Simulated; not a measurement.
**LaSe, settings compared**

Input:

```yaml
crystal:
  lattice:
    - [0.0, 3.125272, 3.125272]
    - [3.125272, 0.0, 3.125272]
    - [3.125272, 3.125272, 0.0]
  atoms:
    - { symbol: La, position: [0.0, 0.0, 0.0] }
    - { symbol: Se, position: [0.5, 0.5, 0.5] }
  symmetry: { tolerance: 0.0003 }
kpoints:
  mp_grid: { grid: [5, 5, 5], shift: [0, 0, 0] }
magnetization:
  spin_polarized: false
scf:
  occupations: { method: gaussian, width: 0.2322 }
hamiltonian:
  pseudopotentials: { kind: paw }
  xc: pbe
basis:
  ecutwfc: 420
output:
  forces: true
  stress: true
  eigenvalues: true
```

The command:

```bash
dft run input.yaml --threads 1 --pin off --max-ram 2560MiB --backend cpu --events-out ev --progress --plain --runs-dir out
```

Origin of the cell: a known structure type with other elements, at an estimated volume, so it need not be a known compound.

Output of this run (shortened):

```
SCF iter   1: F=—  HF=-11723.135474 eV  Δρ=1.34e-3  dr2=1.15e-3
SCF iter   2: F=—  HF=-11723.134406 eV  Δρ=6.77e-4  dr2=4.09e-4
SCF iter   3: F=—  HF=-11723.134364 eV  Δρ=2.08e-4  dr2=2.89e-5
SCF iter   4: F=—  HF=-11723.134354 eV  Δρ=1.16e-4  dr2=1.07e-5
SCF iter   5: F=—  HF=-11723.134356 eV  Δρ=4.78e-5  dr2=1.79e-6
SCF iter   6: F=-11723.134357 eV  HF=-11723.134357 eV  Δρ=1.06e-5  dr2=8.48e-8
SCF 1 converged in 6 iterations: F = -11723.134357 eV  dr2 = 8.48e-8
SCF converged after 6 iterations
Free energy (F): -11723.134357 eV
Harris-Foulkes:  -11723.134357 eV  (|F-HF|=1.99e-8)
Internal energy: -11723.097781 eV  (E = F + TS)
E sigma→0 (E₀):  -11723.116069 eV
Entropy (-TS):   -0.036576 eV (-18.288 meV/atom)
Fermi energy:    10.980930 eV
--- Per-component energies (eV) ---
  E_band       = -409.994404
  E_kinetic    = 308.964723
  E_local      = -2927.651503  (includes V_loc(G=0)·N_el)
  E_nonlocal   = -498.968720
  E_hartree    = 1399.447575
  E_xc         = -243.170615
  E_vxc        = -245.341137  (∫ρ·V_xc dr)
  E_paw        = -7328.875316  (= ΣΔE_a)
  E_vpaw       = 154.110354  (= ΣTr[D̂ρ^β])
  E_aug_tail   = -0.000600  (compensation charges beyond the density's cutoff)
  E_ewald      = -2432.843325
  E_smearing   = -0.036576  (= −TS)
  Σ components = -11723.134357   (vs F -11723.134357, Δ=0.00e0)
--- Forces (eV/Å), atoms counted from 1 ---
  atom   1  La    -0.000000     0.000000    -0.000000
  atom   2  Se     0.000000     0.000000     0.000000
  max |Σ_I F_I| component: 0.0 eV/Å
--- Stress (GPa, compression-positive) ---
       -4.075908      -0.000000      -0.000000
        0.000000      -4.075908       0.000000
        0.000000       0.000000      -4.075908
  P = ⅓ Tr σ = -4.0759 GPa (-40.759 kbar)
```

The same input was run again with these changes:

1. `scf.mixing.preconditioner` default → local_kerker; `scf.mixing.algorithm` default → anderson; `scf.mixing.beta` default → 0.3
2. `crystal.symmetry` { tolerance: 0.0003 } → { detect: false }
3. `scf.algorithm` default → direct_min
4. `kpoints.mp_grid.shift` [0, 0, 0] → [0.5, 0.5, 0.5]; `accuracy` default → low

```
 run        end  SCF iterations  P (GPa)  max force component (eV/Å)  moment (μB)  ΔE(σ→0) (meV/atom)
base  converged               6    -4.08                       0.000            –                   0
   1  converged               8    -4.08                       0.000            –                0.00
   2  converged               6    -4.08                       0.000            –                0.00
   3  converged               5    -4.08                       0.000            –                0.00
   4  converged               7    -4.05                       0.000            –                3.79
```

Energies are compared only where functional, datasets, charge and starting cell are the same.


Caveats of the base run: no moments, though an odd count or open d shells may carry them; no spin-orbit coupling, though heavy elements are present; the k mesh is coarse if the cell is a metal; wide smearing.

Run 4: the k mesh keeps only part of the crystal's symmetry.

The base run ran for 1.2 s of wall time on 1 CPU thread(s) of a shared host, from the program's own first density.
